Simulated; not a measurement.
Input:

Input:
```yaml
crystal:
  lattice:
    - [0.0, 2.7718419277, 2.7718419277]
    - [2.7718419277, 0.0, 2.7718419277]
    - [2.7718419277, 2.7718419277, 0.0]
  atoms:
    - { symbol: Ba, position: [0.0, 0.0, 0.0] }
    - { symbol: O, position: [0.5, 0.5, 0.5] }
kpoints:
  mp_grid: { grid: [9, 9, 9] }
hamiltonian:
  xc: r2scan
  pseudopotentials: { paw: { folder: ./paw }, kind: paw }
scf:
  occupations: { method: fixed }
phonons:
  method: dfpt
  response_accuracy: low
  eigenvectors: true
  rigid_motions: translations
  dielectric: true
  raman: true
```

Output (shortened):

```
Pseudopotential: Ba, paw, valence charge 10
Pseudopotential: O, paw, valence charge 6
Functional definition: r2SCAN
Crystal: 2 atoms, lattice volume = 42.593 Å³
Basis set: ecut = 500 eV, 1067 PW (Γ), exchange–correlation on 240×240×240 points (512 copies of the dense FFT grid, shifted against one another)
Bands: 12, of which v1, the nominal top of the filled ones, is band 8 counted from 1 (7 counted from 0)
Symmetry: 48 space group operations
k-points: 75 of 729 (irreducible under 8 space group operations, time reversal used)
SCF iter   1: F=—  HF=-6536.176228 eV  |F-HF|=—  |Δ(HF+E_count)|=         —  Δρ=7.77e-2  dr2=2.00e0  dr2_τ=1.88e-2  ethr=3.10e-3  ⟨swp⟩=4.5  Hψ=5082  notcnv=0  defer=88
preconditioner: auto → none
SCF iter   2: F=—  HF=-6536.490212 eV  |F-HF|=—  |Δ(HF+E_count)|=   3.14e-1  Δρ=6.35e-2  dr2=1.94e0  dr2_τ=1.88e-1  ethr=3.10e-3  ⟨swp⟩=3.1  Hψ=2515  notcnv=0  defer=125
SCF iter   3: F=—  HF=-6536.063650 eV  |F-HF|=—  |Δ(HF+E_count)|=   4.27e-1  Δρ=1.36e-2  dr2=8.32e-2  dr2_τ=3.20e-3  ethr=3.10e-3  ⟨swp⟩=2.5  Hψ=1706  notcnv=0  defer=119
SCF iter   4: F=—  HF=-6536.105880 eV  |F-HF|=—  |Δ(HF+E_count)|=   4.22e-2  Δρ=6.63e-3  dr2=2.73e-2  dr2_τ=1.38e-3  ethr=5.20e-4  ⟨swp⟩=2.0  Hψ=1334  notcnv=0  defer=140
SCF iter   5: F=—  HF=-6536.099910 eV  |F-HF|=—  |Δ(HF+E_count)|=   5.97e-3  Δρ=1.34e-3  dr2=1.26e-3  dr2_τ=3.00e-5  ethr=1.71e-4  ⟨swp⟩=2.0  Hψ=1254  notcnv=0  defer=144
SCF iter   6: F=—  HF=-6536.099647 eV  |F-HF|=—  |Δ(HF+E_count)|=   2.64e-4  Δρ=5.14e-4  dr2=1.75e-4  dr2_τ=7.82e-6  ethr=7.88e-6  ⟨swp⟩=2.6  Hψ=1357  notcnv=0  defer=146
SCF iter   7: F=—  HF=-6536.099613 eV  |F-HF|=—  |Δ(HF+E_count)|=   3.41e-5  Δρ=1.27e-4  dr2=1.09e-5  dr2_τ=8.80e-8  ethr=1.10e-6  ⟨swp⟩=2.3  Hψ=1061  notcnv=0  defer=100
SCF iter   8: F=—  HF=-6536.099611 eV  |F-HF|=—  |Δ(HF+E_count)|=   1.43e-6  Δρ=1.03e-5  dr2=8.09e-8  dr2_τ=1.46e-9  ethr=6.82e-8  ⟨swp⟩=2.0  Hψ=1113  notcnv=0  defer=28
SCF iter  10: F=-6536.099610 eV  HF=-6536.099610 eV  |F-HF|=4.55e-12  |Δ(HF+E_count)|=  2.47e-10  Δρ=1.22e-7  dr2=3.57e-12  dr2_τ=5.42e-13  ethr=1.00e-12  ⟨swp⟩=7.9  Hψ=7356  notcnv=0
SCF 1 converged in 10 iterations: F = -6536.099610 eV  dr2 = 3.57e-12
NSCF: frozen V_eff on 5 k-points
DFPT response loops at Γ: preconditioner auto → none (the input reference at scf.mixing.eps_inf says where Resta's filter doesn't serve); β = 0.50 …
── the response to a field inside a basis, on 10×10×10 k-points: an SCF that follows is theirs, and a resumed run solves both again ──
Crystal: 2 atoms, lattice volume = 42.593 Å³
Bands: 9, of which v1, the nominal top of the filled ones, is band 8 counted from 1 (7 counted from 0)
k-points: 110 of 1000 (irreducible under 12 space group operations)
SCF iter   1: F=—  HF=-6536.097123 eV  |F-HF|=—  |Δ(HF+E_count)|=         —  Δρ=9.42e-5  dr2=6.27e-7  dr2_τ=8.41e-7  ethr=1.00e-1
preconditioner: auto → none
SCF iter   2: F=—  HF=-6536.097124 eV  |F-HF|=—  |Δ(HF+E_count)|=   8.34e-7  Δρ=4.77e-5  dr2=2.47e-7  dr2_τ=1.93e-7  ethr=3.92e-9
SCF iter   3: F=—  HF=-6536.097124 eV  |F-HF|=—  |Δ(HF+E_count)|=   1.57e-7  Δρ=3.23e-5  dr2=3.19e-7  dr2_τ=4.74e-8  ethr=1.54e-9
SCF iter   4: F=—  HF=-6536.097123 eV  |F-HF|=—  |Δ(HF+E_count)|=   4.19e-7  Δρ=2.36e-6  dr2=2.94e-9  dr2_τ=1.43e-10  ethr=1.54e-9
SCF iter   5: F=—  HF=-6536.097123 eV  |F-HF|=—  |Δ(HF+E_count)|=   9.56e-9  Δρ=2.15e-6  dr2=2.55e-9  dr2_τ=1.36e-10  ethr=1.84e-11
SCF iter   6: F=—  HF=-6536.097123 eV  |F-HF|=—  |Δ(HF+E_count)|=  6.93e-10  Δρ=1.03e-6  dr2=5.85e-10  dr2_τ=7.57e-12  ethr=1.60e-11
SCF iter   7: F=-6536.097123 eV  HF=-6536.097123 eV  |F-HF|=1.46e-11  |Δ(HF+E_count)|=   2.11e-9  Δρ=2.04e-7  dr2=2.30e-11  dr2_τ=2.60e-13  ethr=3.66e-12
SCF 1 converged in 7 iterations: F = -6536.097123 eV  dr2 = 2.30e-11
DFPT response loops at Γ: mixed as the last ones told, above
DFPT response loops at Γ: mixed as the last ones told, above
DFPT response loops at Γ: mixed as the last ones told, above
SCF converged after 10 iterations
Free energy (F): -6536.099610 eV
Harris-Foulkes:  -6536.099610 eV  (|F-HF|=4.55e-12)
Internal energy: -6536.099610 eV  (E = F + TS)
E sigma→0 (E₀):  -6536.099610 eV
Fermi energy:    8.294834 eV
--- Per-component energies (eV) ---
  E_band       = -24.422565
  E_kinetic    = 329.887878
  E_local      = -588.106347  (includes V_loc(G=0)·N_el)
  E_nonlocal   = 143.746090
  E_hartree    = 203.067122
  E_xc         = -256.424155
  E_vxc        = -243.964966  (∫ρ·V_xc dr)
  E_paw        = -5388.654869  (= ΣΔE_a)
  E_vpaw       = -85.931008  (= ΣTr[D̂ρ^β])
  E_aug_tail   = 0.000262  (compensation charges beyond the density's cutoff)
  E_vtau       = 13.811238  (kinetic-family band-sum trace: ∫τ·v_τ [+ j·A + Jᵃ·Aᵃ] dr)
  E_ewald      = -979.654069
  E_core_change = 0.038478  (= ΣΔE_core)
  E_smearing   =  0.000000  (= −TS)
  E_closure    = 0.000000  (closes the sum)
  Σ components = -6536.099610   (vs F -6536.099610, Δ=0.00e0)
  [band-id]    e_kinetic+e_local+e_nonlocal+2·e_hartree+e_vxc+e_vpaw+e_augmentation_tail+e_vtau = -24.422608   (vs E_band -24.422565, Δ=-4.35e-5)
--- Band table (eV; the first three rows and the last of 75) ---
  k-point 0: bands = ["-18.2477", "-7.6505", "-2.3523", "-2.3523", "-2.3523", "7.8566", "7.8566", "7.8566", "12.5073", "13.5095", "13.5095", "13.5095"]
  k-point 1: bands = ["-18.2174", "-7.7300", "-2.3891", "-2.3661", "-2.3661", "7.6247", "7.7165", "7.7165", "12.9960", "13.3165", "13.7220", "13.7220"]
  k-point 2: bands = ["-18.1389", "-7.9326", "-2.4779", "-2.4006", "-2.4006", "7.1401", "7.3919", "7.3919", "13.0859", "14.3131", "14.3185", "14.3185"]
  k-point 74: bands = ["-17.9064", "-8.0415", "-3.4062", "-3.3118", "-2.4575", "6.9835", "7.9934", "8.0688", "12.8146", "13.8208", "15.8840", "17.9776"]
--- Phonons (Γ-DFPT): 2 representative perturbations + reference, on 75 of 729 k-points (Σ response iterations 10) ---
  ASR residual: 2.266e-4 → 0.000e0 eV/Å²; symmetrization residual: 7.793e-5 eV/Å²
  ASR residual per site (eV/Å²): 2.27e-4 1.96e-4
  Γ frequencies (cm⁻¹): 0.00 0.00 0.00 103.02 103.02 103.02
  ε∞ (high-frequency dielectric tensor):
        3.880604     0.000000     0.000000
        0.000000     3.880604     0.000000
        0.000000     0.000000     3.880604
  ε⁰ (static dielectric tensor: ions relaxed, cell fixed):
       59.705233     0.000000     0.000000
        0.000000    59.705233     0.000000
        0.000000     0.000000    59.705233
  ε⁰ − ε∞ (ionic part):
       55.824628     0.000000     0.000000
        0.000000    55.824628     0.000000
        0.000000     0.000000    55.824628
  softest optical mode at Γ: 103.02 cm⁻¹; the repairs (sum rule, projections) moved no ω² at Γ by more than (3.36 cm⁻¹)²
  Born effective charges Z* (e; rows j = field, columns β = displacement):
    site 0:
         2.71083    0.00000    0.00000
         0.00000    2.71083    0.00000
         0.00000    0.00000    2.71083
    site 1:
        -2.71083    0.00000    0.00000
         0.00000   -2.71083    0.00000
         0.00000    0.00000   -2.71083
  Z* charge neutrality: 8.282e-5 e pre-enforcement
  k-mesh period / interband length: 35.3 Å / 1.37 Å = 25.69 at k = (0.0000, 0.0000, 0.0000), direct gap 4.651 eV — 14 or more, which is no proof of convergence
  Raman tensors (in the event stream and the table raman_tensors.tsv) …
  optical modes at Γ without the LO–TO term, one row a degenerate level:
      ω (cm⁻¹)  modes    IR ((D/Å)²/amu)  static Raman (Å⁴/amu)  depolarisation
        103.02      3            35.4941                 0.0000               —
  optical modes at Γ + LO–TO along q̂ = [1.0000, 0.0000, 0.0000]:
      ω (cm⁻¹)  modes    IR ((D/Å)²/amu)  static Raman (Å⁴/amu)  depolarisation
        103.02      2            23.6627                 0.0000               —
        404.09      1            11.8314                 0.0000               —
  optical modes at Γ + LO–TO along q̂ = [0.0000, 1.0000, 0.0000]:
      ω (cm⁻¹)  modes    IR ((D/Å)²/amu)  static Raman (Å⁴/amu)  depolarisation
        103.02      2            23.6627                 0.0000               —
        404.09      1            11.8314                 0.0000               —
  optical modes at Γ + LO–TO along q̂ = [0.0000, 0.0000, 1.0000]:
      ω (cm⁻¹)  modes    IR ((D/Å)²/amu)  static Raman (Å⁴/amu)  depolarisation
        103.02      2            23.6627                 0.0000               —
        404.09      1            11.8314                 0.0000               —
```

Cost: about 9 core-minutes (a rough figure) on shared cores.

Space group Fm-3m (rock salt). The cell was relaxed with r²SCAN under the symmetry of its start. Spin–orbit coupling is left out wherever it is not named.

Potentials: the earlier of the program's two PAW sets. The files were generated under PBE; for other functionals the program regenerates the frozen cores, and for LDA and PBEsol the local potential too.

The program is a plane-wave DFT code.
